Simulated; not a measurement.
AlP (zinc blende, F-43m) at seven volumes, DFT-HSE06 with PAW potentials, scaled uniformly. One row is withheld.

```json
[
 {"V (Å³/atom)": "18.676", "P (GPa)": "10.35"},
 {"V (Å³/atom)": "19.292", "P (GPa)": "6.37"},
 {"V (Å³/atom)": "19.908", "P (GPa)": "?"},
 {"V (Å³/atom)": "20.523", "P (GPa)": "0.00"},
 {"V (Å³/atom)": "21.139", "P (GPa)": "-2.53"},
 {"V (Å³/atom)": "21.755", "P (GPa)": "-4.70"},
 {"V (Å³/atom)": "22.370", "P (GPa)": "-6.57"}
]
```

**Question.** Fit the shown pressures and predict the withheld one.

**Answer.** P = (3/2)B₀(x^(7/2) − x^(5/2))[1 + (3/4)(B′ − 4)(x − 1)] with x = (V₀/V)^(2/3). Least squares on the six rows gives V₀ = 20.524 Å³/atom, B₀ = 90.7 GPa, B′ = 4.03. At V = 19.908, x = 1.0205 and P = 2.94 GPa. The run itself gave 2.95 GPa.

Symmetry was held in the HSE06 relaxation.

Potentials: the later of the program's two PAW sets.
